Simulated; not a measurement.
Consider the following.

BP:
Space group P6₄22 (No. 181); a = 3.276 Å, b = 3.276 Å, c = 7.005 Å, α = 90.00°, β = 90.00°, γ = 120.00°

| atom | site | symmetry | x | y | z |
|---|---|---|---|---|---|
| B | 3c | 222 | 0.5000 | 0.0000 | 0.0000 |
| P | 3d | 222 | 0.5000 | 0.0000 | 0.5000 |

This is the r²SCAN-relaxed structure.

Problem. All from plane-wave PAW r²SCAN, unless another level is named. Predict the Bader charges.

Solution. B +0.48, P -0.48 e.

Space group P6_422. The start of the workflow was typed in or built on a structure type; neither database checked (COD, Materials Project) lists it. It is not the phase usual at ambient conditions (space group No. 216). Symmetry was held in the r²SCAN relaxation; whether a distortion lowers the energy is not shown.

Potentials: the earlier of the program's two PAW sets. The files were generated under PBE; for other functionals the program regenerates the frozen cores, and for LDA and PBEsol the local potential too.
